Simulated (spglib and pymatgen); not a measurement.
## C in R-3m

```cif
data_C12
_chemical_formula_sum 'C12'
_space_group_name_H-M_alt 'R-3m :H'
_space_group_IT_number 166
_space_group_name_Hall '-R 3 2"'
_cell_length_a 2.46638
_cell_length_b 2.46638
_cell_length_c 24.84785
_cell_angle_alpha 90.000
_cell_angle_beta 90.000
_cell_angle_gamma 120.000
loop_
_atom_site_label
_atom_site_type_symbol
_atom_site_symmetry_multiplicity
_atom_site_Wyckoff_symbol
_atom_site_fract_x
_atom_site_fract_y
_atom_site_fract_z
_atom_site_occupancy
C1 C 6 c 0.00000 0.00000 0.08717 1
C2 C 6 c 0.00000 0.00000 0.24615 1
```

Task: How many optical modes are there at Γ, of which symmetry, and which show in IR and Raman spectra?

Result: Point group -3m, 4 atoms in the primitive cell, 12 modes. Γ = 2A1g + 2Eg + 2A2u + 2Eu. Acoustic: A2u + Eu. IR active: A2u + Eu. Raman active: 2A1g + 2Eg. Silent: none. (Labels as in phonopy's character tables, standard setting.)

The structure is the DFT-relaxed one (GGA, GGA+U or r2SCAN) of Materials Project entry mp-2516584. Worked out with spglib and pymatgen to 0.01 Å.
